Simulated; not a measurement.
Data:

TiCu:
```cif
data_Cu2Ti2
_chemical_formula_sum 'Ti2 Cu2'
_space_group_name_H-M_alt 'P 1'
_space_group_IT_number 1
_cell_length_a 3.12476
_cell_length_b 3.12476
_cell_length_c 5.91761
_cell_angle_alpha 90.000
_cell_angle_beta 90.000
_cell_angle_gamma 90.000
loop_
_space_group_symop_operation_xyz
  'x, y, z'
loop_
_atom_site_label
_atom_site_type_symbol
_atom_site_fract_x
_atom_site_fract_y
_atom_site_fract_z
_atom_site_occupancy
Ti1 Ti 0.00000 0.50000 0.35555 1
Ti2 Ti 0.50000 0.00000 0.64445 1
Cu1 Cu 0.00000 0.50000 0.88923 1
Cu2 Cu 0.50000 0.00000 0.11077 1
```

This is the PBE-relaxed structure.

### Question
All from plane-wave PAW PBE, unless another level is named. Estimate the density of states at the Fermi level.

### Answer
0.65 states/eV per atom (mean over ±0.08 eV).

### Question
What about the formation energy from the elements (no fitted shifts)?

### Answer
-0.14 eV/atom.

Space group P4/nmm. The workflow started from a Materials Project entry (that database holds measured and hypothetical structures alike); the Crystallography Open Database files this formula in space group No. 129, but the cells were not matched. Whether it is the stable phase at ambient conditions was not checked. Symmetry was held in the PBE relaxation; its stability against distortions is not shown here. No spin polarisation was allowed. The references are the lowest solids computed at this level, not always the standard phases.

Potentials: the later of the program's two PAW sets.
